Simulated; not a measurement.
The calculation used DFT PBE, scalar-relativistic, plane waves, PAW. All cells share a 420 eV cutoff and Γ-centred k meshes spaced about 0.3 Å⁻¹ or finer (0.25 for metals, 2π included). No spin polarisation.

Energies over the elements count from the elements' standard structures at the same level, with no fitted energy shifts.

Temperature and zero-point effects are left out. The reference form of C is held partly by dispersion forces, which this level lacks.

The competitors are the elements and 4 reference phases of this chemical system (from databases or known types: Ti2C, Ti3C2, Ti8C5, TiC), relaxed at the same level; other known phases may be missing.

Question: Suggest a crystal containing Ti and C that lies within 0.1 eV/atom of the hull of database phases or under it, and is metallic.

Answer: Ti₃C, space group P-3m1 (No. 164), at -0.440 eV/atom against the elements, with no gap on its mesh. Ti on a site of symmetry 3m is surrounded by 3 C at 2.11 Å and 12 Ti at 2.92–3.04 Å; around Ti on a site of symmetry -3m lie 12 Ti at 2.99–3.04 Å and 2 C at 3.59 Å; C has 6 Ti at 2.11 Å, 6 C at 3.04 Å and 8 Ti at 3.59–3.70 Å.

```
Ti C
1.0
     3.04394    0.00000    0.00000
    -1.52197    2.63613    0.00000
     0.00000    0.00000    7.17916
Ti C
3 1
Direct
  0.33333 0.66667 0.16266
  0.66667 0.33333 0.83734
  0.00000 0.00000 0.50000
  0.00000 0.00000 0.00000
```

The lowest competing mixture:

| phase | space group | source | share of atoms | ΔE_f (eV/atom) |
| --- | --- | --- | --- | --- |
| Ti | - | element | 0.2500 | -0.0055 |
| Ti2C | Fd-3m (No. 227) | Materials Project | 0.7500 | -0.664 |

The lowest database cell of Ti (-0.0055) lies slightly below the reference, hence the non-zero entry.

The candidate lies 59 meV/atom above it. It is metastable at best. Phonons aren't part of this comparison. Other answers may fit too; this one was computed.
